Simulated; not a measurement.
A starting guess for OsC:

```yaml
crystal:
  lattice:
    - [2.74595, 0.00000, 0.00000]
    - [0.00000, 2.74595, 0.00000]
    - [0.00000, 0.00000, 2.74595]
  atoms:
    - { symbol: Os, position: [0.00000, 0.00000, 0.00000] }
    - { symbol: C, position: [0.50000, 0.50000, 0.50000] }
```

Task: What pressure does the unnamed program at the PBE level (PAW) find here?

Result: -21.1 GPa.

Task: Cell and atoms are relaxed under the start's symmetry. What changes?

Result: The volume shrinks by 6.0 % and the energy changes by -44 meV/atom; space group Pm-3m. Structure at the end of this first relaxation, on a coarse k-mesh:
```yaml
crystal:
  lattice:
    - [2.68967, 0.00000, 0.00000]
    - [0.00000, 2.68967, 0.00000]
    - [0.00000, 0.00000, 2.68967]
  atoms:
    - { symbol: Os, position: [0.00000, 0.00000, 0.00000] }
    - { symbol: C, position: [0.50000, 0.50000, 0.50000] }
```

The cell is a constructed one: a structure type filled with these elements; neither database checked (COD, Materials Project) lists it. Its standing as an ambient phase is unchecked. The PBE relaxation kept the symmetry of its start; its stability against distortions is not shown here. No spin polarisation was allowed. Scalar-relativistic: spin–orbit coupling is off unless named, which matters more the heavier the elements.

Potentials: the earlier of the program's two PAW sets.
